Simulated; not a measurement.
In r²SCAN in a plane-wave PAW code, P2Pd in the monoclinic phase (C2/c; P on 8f, Pd on 4c) relaxes to a = 6.893 Å, b = 5.865 Å, c = 5.886 Å, β = 121.7°. Pd has 4 nearest neighbours from 2.35 Å (square planar). Against the elements it lies at -0.50 eV/atom, with no fitted shifts.

It is gapped at this level: 0.55 eV (indirect). Gap from r²SCAN with spin–orbit coupling: 0.55 eV. Electrons at the band edge weigh 0.085, 0.26, 1.1 mₑ (principal values).

The bulk modulus is 1070 kbar. Bader charges are P 0.00, Pd 0.00 e.

The first step of the workflow began from a Materials Project structure, measured or hypothetical; the Crystallography Open Database copy checked does not list it. Its standing as an ambient phase is unchecked. Symmetry was held in the r²SCAN relaxation; whether a distortion lowers the energy is not shown. No spin polarisation was allowed. The references are the lowest solids computed at this level, not always the standard phases. Spin–orbit coupling is left out wherever it is not named.

Potentials: the later of the program's two PAW sets.
